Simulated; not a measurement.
# Reading a calculation: AcN (rocksalt structure)

Method: r²SCAN, scalar-relativistic; no spin polarisation; PAW, 600 eV, Γ-centred 10×10×10 mesh, 0.05 eV Gaussian smearing. The datasets are the program's generated set soft_2.

The cell came from substitution into a structure type; whether the compound takes it is for experiment to say.

The relaxed structure (symmetry read at 0.01 Å). The structure is cubic, space group Fm-3m (No. 225). The conventional cell has a = 5.533 Å, b = 5.533 Å, c = 5.533 Å, α = 90.00°, β = 90.00°, γ = 90.00°. Around Ac (site symmetry m-3m) lie 6 N at 2.77 Å. N (site symmetry m-3m) has 6 Ac at 2.77 Å as nearest neighbours. (Shells end 15 % past the nearest neighbour.)

Problem. Should it be a metal or an insulator?

Solution. Formal charges Ac³⁺, N³⁻ balance and leave closed shells on every ion, so a gap is expected, but the run's is only 0.03 eV, under the smearing width; semilocal functionals make gaps too small.

Problem. How ionic is it?

Solution. Bader charges against formal ones: Ac +1.93 (+3), N −1.93 (−3). The cations give up 64 % of the formal charge; Bader charges stay under formal ones because the anions' density reaches into the cations' basins, the more so the higher the formal charge and the softer the anion.

Problem. How stiff is it, in energy terms?

Solution. B0·V0 = 111.2 GPa × 21.19 Å³ = 14.71 eV/atom sets the scale: near the minimum ΔE ≈ ½ B0 V0 x², with x = V/V0 − 1, and a pressure of 1.1 GPa squeezes the volume by about 1 %. At the ends of the curve: x = −4.1 % predicts 12.2 meV/atom and the run gives 13.0; x = +6.9 % predicts 35.2 meV/atom and the run gives 31.6. The curve is steeper than the parabola on the compressed side and flatter on the expanded side: the bulk modulus rises with pressure.

All results together:

* Volume: 21.18 Å³/atom
* Band gap: 0.03 eV (close to the smearing width)
* Smallest direct gap: 0.03 eV
* Bader charges: Ac 1.93; N -1.93 e
* f electrons (orthogonalised atomic orbitals): Ac 0.51
* Formation energy from the elements (0 K, uncorrected): -1.28 eV/atom
* Bulk modulus (Birch–Murnaghan): 111 GPa
* Pressure derivative B0′: 3.7

Spin–orbit coupling, which matters for such heavy elements, is left out. A displaced or strained copy of the relaxed cell lay 6.1 meV/atom lower, so the structure isn't a true minimum at this level.

Timing: 8 of the runs behind this (r2SCAN single point; inputs of 2 atoms) took 8.1 s to 2.2 min of wall time each (median 8.8 s), on 2 threads (processor not recorded). The program was a development build.
